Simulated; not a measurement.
AlN: computed property card

AlN:
```
CELL_PARAMETERS angstrom
      2.68078     0.00000     0.00000
      0.00000     2.68078     0.00000
      0.00000     0.00000     3.84360
ATOMIC_POSITIONS crystal
  Al 0.50000 0.50000 0.00000
  N  0.00000 0.00000 0.00000
```

Space group P4/mmm (No. 123); conventional cell a = b = 2.681 Å, c = 3.844 Å, α = β = γ = 90.00°.

Method: PBE+D3(BJ) in a plane-wave PAW code. Geometry: relaxed at this level of theory. Other levels are named where they apply.

Cell and energy:

```
Property                                                      Result
-----------------------------------------------------  -------------
Volume per atom                                             13.81 Å³
Density                                                   2.46 g/cm³
Formation energy from the elements (no fitted shifts)  -0.63 eV/atom
```

Electronic structure:

```
Property                                                                   Value
----------------------------------------  --------------------------------------
Band gap                                                      0.37 eV (indirect)
Valence-band maximum                                                        at M
Conduction-band minimum                                                     at Γ
Smallest direct gap on the standard path                                 1.58 eV
Electron effective mass                   0.23, 0.32, 0.32 mₑ (principal values)
Hole effective mass                          1.1, 1.1, 1.8 mₑ (principal values)
HSE06 gap on the PBE+D3(BJ) cell                                         1.28 eV
```

Mechanics:

```
Property                                                                                               Value
-------------------------------------  ---------------------------------------------------------------------
Bulk modulus (Birch–Murnaghan fit)                                                                  24.1 GPa
Pressure derivative B′                                                                                  10.4
Elastic constants (relaxed ions, GPa)  C11 = 637, C12 = 30.2, C13 = -6.9, C33 = 27.7, C44 = -13.1, C66 = 115
Mechanical stability                                                  unstable (C has a negative eigenvalue)
```

Dielectric response:

```
Property                                                                      Value
--------------------------------------------------------  -------------------------
Electronic dielectric constant ε∞ (DFPT)                  5.10 (xx = yy), 3.65 (zz)
Static dielectric constant ε0 (ions relaxed, cell fixed)  9.49 (xx = yy), 4.95 (zz)
Born charges (a third of the trace)                             Al +2.55, N -2.55 e
```

Phonons:

```
Property                                                                  Value
--------------------------------------------------  ---------------------------
Highest zone-centre frequency (without LO–TO term)                     691 cm⁻¹
Zone-centre stability                                    no imaginary mode at Γ
Dynamical stability on the path                     unstable, down to 338i cm⁻¹
```

Charges:

```
Quantity                     Value
-------------  -------------------
Bader charges  Al +2.44, N -2.44 e
```

A made-up cell: these elements were put on the sites of a structure type; neither database checked (COD, Materials Project) lists it. It is not the phase usual at ambient conditions (space group No. 186, 216). The PBE+D3(BJ) relaxation kept the symmetry of its start. The references are the lowest solids computed at this level, not always the standard phases (solids in place of the gases).

Potentials: the later of the program's two PAW sets.
